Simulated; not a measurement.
The computed numbers are results of PBEsol, scalar-relativistic (no spin polarisation) in a plane-wave PAW code at 420 eV, Γ-centred 8×8×8 mesh, 0.05 eV Gaussian smearing. The datasets are the program's generated set soft_2.

A crystal of composition XTe, relaxed at this level of theory, gives this pattern between 10° and 80°.

Cu Kα1 powder pattern (kinematic, no thermal factors).
2θ (°) (relative intensity): 22.02 (100), 25.49 (7), 36.35 (79), 42.91 (54), 44.92 (3), 52.36 (14), 57.47 (23), 59.11 (4), 65.41 (29), 69.93 (18), 77.20 (9)

Question: Which lattice and cell does the pattern come from?

Answer: Cubic, space group F-43m (No. 216), a = 6.984 Å, b = 6.984 Å, c = 6.984 Å, α = 90.00°, β = 90.00°, γ = 90.00°. The line positions fix the lattice at most, not the space group, and lines under 1 % of the strongest aren't listed; this is the group of the computed cell.

A compound XTe has these computed properties.

```json
{
  "Band gap": "zero (metallic)",
  "Density of states at the Fermi level": "about 1 states/(eV·atom)",
  "f electrons (orthogonalised atomic orbitals)": "X 0.52",
  "Formation energy from the elements (0 K, uncorrected)": "-0.09 eV/atom",
  "Bulk modulus (Birch–Murnaghan)": "51 GPa",
  "Pressure derivative B0′": "4.4"
}
```

Sites: X on 4a, Te on 4d.

Question: Which element is X?
A. Th
B. Pa
C. Ra
D. Ac

Answer: A. X is Th, so the compound is ThTe.

The start was a prototype's sites filled with these elements. The Crystallography Open Database lists the compound in space group Pm-3m, so this is a trial structure.

For elements this heavy, spin–orbit coupling would shift levels and gaps; it isn't included here.

Time and hardware: 5 of the runs behind this (PBEsol single point; inputs of 2 atoms) took 3 to 14 s of wall time each (median 3.1 s), on 4 threads of Arm Neoverse N1. Launch command: `dft run input.yaml --threads 4 --pin off --max-ram 4096MiB --backend cpu --events-out ev --progress --plain --runs-dir out`. The hosts were shared with other jobs. The program was a development build.
